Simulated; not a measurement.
# YF4 and its competing phases

Method: DFT PBE, scalar-relativistic, plane waves, PAW. All cells share a 420 eV cutoff and Γ-centred k meshes spaced at most about 0.3 Å⁻¹ (about 0.25 or finer for metals, 2π included). Spin is collinear in cells that carry moments; the others ran without spin or lost their moments.

The zero of energy is the elements' standard structures at the same level (F₂ as a molecule); no fitted shifts are applied.

These are static total energies at zero pressure. Another magnetic order may lie lower.

The competitors are the elements and 1 reference phase of this chemical system (from databases or known types: YF3), relaxed at the same level; other known phases may be missing.

The candidate was reached from: SiF4 type (I-43m), changed on relaxing.

```yaml
crystal:
  lattice:
    - [-2.63303, 2.63303, 2.63303]
    - [2.63303, -2.63303, 2.63303]
    - [2.63303, 2.63303, -2.63303]
  atoms:
    - { symbol: Y, position: [0.00000, 0.00000, 0.00000] }
    - { symbol: F, position: [0.50000, 0.50000, 0.50000] }
    - { symbol: F, position: [0.50000, 0.00000, 0.00000] }
    - { symbol: F, position: [0.00000, 0.00000, 0.50000] }
    - { symbol: F, position: [0.00000, 0.50000, 0.00000] }
```

The lowest competing mixture at this composition:

```tsv
phase	space group	source	share of atoms	ΔE_f (eV/atom)
F₂ gas	-	element	0.2000	0.000
YF3	Pnma (No. 62)	COD	0.8000	-4.114
```

Task: What are the hull's energy here, the candidate's formation energy and its margin?

Result: The hull lies at -3.291 eV/atom, the weighted sum of the last column. The candidate has -3.141 eV/atom, which is 150 meV/atom above it. The candidate matches no cell in the subsets of the Crystallography Open Database and the Materials Project at hand. At finite temperature the entropy of the gas favours decomposition further. It carries parallel moments up to 0.3 μB.
